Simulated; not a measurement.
Total density of states per atom from DFT-r²SCAN with PAW potentials, in 0.25 eV bins, energy from the Fermi level:

(E (eV), states/eV/atom): (-7.85, 0.09); (-7.60, 0.27); (-7.35, 0.75); (-7.10, 0.67); (-6.85, 0.33); (-6.60, 0.51); (-6.35, 0.73); (-6.10, 0.60); (-5.85, 0.79); (-5.60, 1.07); (-5.35, 0.64); (-5.10, 0.57); (-4.85, 1.43); (-4.60, 1.65); (-4.35, 1.48); (-4.10, 1.42); (-3.85, 1.22); (-3.60, 1.27); (-3.35, 1.36); (-3.10, 1.60); (-2.85, 1.77); (-2.60, 1.59); (-2.35, 1.10); (-2.10, 1.09); (-1.85, 1.03); (-1.60, 0.50); (-1.35, 0.02); (-1.10, 0.05); (-0.85, 0.13); (-0.60, 0.42); (-0.35, 0.61); (-0.10, 0.40); (0.15, 0.32); (0.40, 0.30); (0.65, 0.28); (0.90, 0.26); (1.15, 0.22); (1.40, 0.18); (1.65, 0.43); (1.90, 0.58); (2.15, 0.46); (2.40, 0.35); (2.65, 0.23); (2.90, 0.19); (3.15, 0.22); (3.40, 0.33); (3.65, 0.47); (3.90, 0.35); (4.15, 0.33); (4.40, 0.34); (4.65, 0.38)

### Question
Which compound is it?
(A) AlBPd3, cubic perovskite
(B) AlRu, CsCl type
(C) AlAg, Cmcm (Ag on 4c, Al on 4c)
(D) B2O3, P3_121 (B on 6c, O on 6c, O on 3a)

### Answer
A, AlBPd3, cubic perovskite. Within 0.5 eV of the Fermi level: Pd 4d 45 %, Al 3p 25 %, B 2p 19 %. Projections are on Löwdin-orthogonalised atomic valence shells; empty p or d shells of many metals are not among them.

Space group Pm-3m (cubic perovskite). The start of the workflow was typed in or built on a structure type; neither database checked (COD, Materials Project) lists it. Its standing as an ambient phase is unchecked. Symmetry was held in the r²SCAN relaxation; whether a distortion lowers the energy is not shown. The run is not spin-polarised. Scalar-relativistic: spin–orbit coupling is off unless named, which matters more the heavier the elements.

Potentials: the earlier of the program's two PAW sets. The files were generated under PBE; for other functionals the program regenerates the frozen cores, and for LDA and PBEsol the local potential too.
